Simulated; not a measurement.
The relaxed structure here is a generated cell of AlN: the first start was made by placing the elements on the sites of a structure type, and the end was not matched to a known phase here, so it may be hypothetical. Known forms of AlN include space group No. 186, 216.

A relaxed structure of AlN. Space group P4₂/mmc (No. 131). Method: PBEsol (plane waves to 420 eV, PAW, scalar-relativistic).

```xyz
4
Lattice="2.9193 0.0000 0.0000 0.0000 2.9193 0.0000 0.0000 0.0000 5.1422" Properties=species:S:1:pos:R:3 pbc="T T T"
Al     0.0000     1.4597     0.0000
Al     1.4597     0.0000     2.5711
N      0.0000     0.0000     1.2855
N      0.0000     0.0000     3.8566
```

| Item | Value |
|---|---|
| Volume per atom | 10.96 Å³ |
| Band gap | no gap (metallic) |
| Density of states at the Fermi level | about 0.26 states/eV/atom (0.05 eV Fermi–Dirac broadening, 16×16×9 k-mesh) |
| Shortest distances | Al–N 1.95 Å; N–N 2.57 Å; Al–Al 2.92 Å |
| k-mesh | 16×16×9 |

Band energies at high-symmetry points (eV from the Fermi level; labels of this space group; no spin-orbit coupling), from −5 eV up to 1.0 eV:

```tsv
point	energies
Γ	-2.02 -2.02 -0.87 -0.87 -0.51 -0.33
X	-4.84 -1.34 -0.37 -0.04 0.00
M	-3.56 -3.56 -1.43 0.23
Z	-4.67 -4.67 -1.52 -1.52 -1.48 -1.48
R	-3.51 -3.41 -0.91 -0.88
A	-4.95 -4.95 -4.63 -4.63 -2.77 -2.77 -0.14 -0.14
```

No spin polarisation in the result.

The run could not lower the symmetry of its start; a shaken copy of this end point relaxes with PBEsol to Fm-3m (No. 225), 0.83 eV/atom lower.
